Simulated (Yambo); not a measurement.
Yambo run on CsICl2 (space group R-3m, No. 166) under isotropic strain of -3 % on all lattice vectors. The wavefunctions come from this Quantum ESPRESSO step (PBEsol, PseudoDojo standard norm-conserving files, scalar-relativistic):

```
&CONTROL
  calculation = 'nscf'
  pseudo_dir = './pseudo'
  outdir = './out'
/
&SYSTEM
  ibrav = 0
  nat = 4
  ntyp = 3
  ecutwfc = 70.0
  ecutrho = 280.0
  occupations = 'fixed'
  force_symmorphic = .true.
  nbnd = 258
/
&ELECTRONS
  conv_thr = 4e-09
  diago_full_acc = .true.
  diago_thr_init = 1e-08
/
ATOMIC_SPECIES
Cl 35.4500 Cl.upf
I 126.9045 I.upf
Cs 132.9055 Cs.upf
CELL_PARAMETERS angstrom
  3.012517896941   1.739278018737   3.978917629137
 -3.012517896941   1.739278018737   3.978917629137
  0.000000000000  -3.478556037475   3.978917629137
ATOMIC_POSITIONS crystal
Cl   0.711459374100   0.711459374100   0.711459374100
Cl   0.288540625900   0.288540625900   0.288540625900
I   0.500000000000   0.500000000000   0.500000000000
Cs  -0.000000000000   0.000000000000   0.000000000000
K_POINTS automatic
2 2 2 0 0 0
```

Yambo input:

```
rim_cut
gw0
dyson
el_el_corr
HF_and_locXC
ppa
em1d
RandQpts= 1000000
RandGvec= 1 Ry
EXXRLvcs= 70 Ry
VXCRLvcs= 280 Ry
Chimod= "HARTREE"
% BndsRnXp
 1 | 257 |
%
NGsBlkXp= 8 Ry
% LongDrXp
 1.0 | 1.0 | 1.0 |
%
PPAPntXp= 27.2114 eV
% GbndRnge
 1 | 257 |
%
GTermKind= "BG"
DysSolver= "n"
ExtendOut
% QPkrange
 1 | 1 | 15 | 16 |
 2 | 2 | 15 | 16 |
 3 | 3 | 15 | 16 |
%
```

k points by index: 1 = Γ, 2 = L, 3 = F.

Resulting energies as the program prints them:

```
#    K-point    Band    Eo [eV]    E [eV]    E-Eo [eV]    Vxc [eV]    Vnlxc [eV]    Sc|Eo [eV]    Sc|E [eV]    dSc/dw|Eo [eV]    Re(Z)    Im(Z)
#
    1    15    -1.280870    -2.761682    -1.480812    -12.17605    -16.00499    1.985315    2.348120    -6.666361    0.803221    -0.001381
    1    16    2.662100    3.533599    0.871499    -13.26678    -9.261217    -2.924514    -3.134060    -6.542358    0.806173    -0.960065E-3
    2    15    -0.321440    -1.713459    -1.392019    -12.57975    -16.00186    1.695600    2.030087    -6.537916    0.806276    -0.001673
    2    16    2.213627    3.025784    0.812157    -12.49748    -8.630152    -2.865384    -3.055175    -6.358421    0.810590    -0.001059
    3    15    0.000000    -1.390800    -1.390800    -12.68036    -16.06013    1.657408    1.988971    -6.486633    0.807505    -0.001312
    3    16    2.446258    3.293582    0.847323    -12.99942    -9.042142    -2.903822    -3.109957    -6.617377    0.804365    -0.004158
```
(The two width columns are left out.) Convergence of these settings isn't established.

Spin-orbit coupling is not included.

Geometry strained from the cell relaxed with PBEsol, atoms relaxed again.
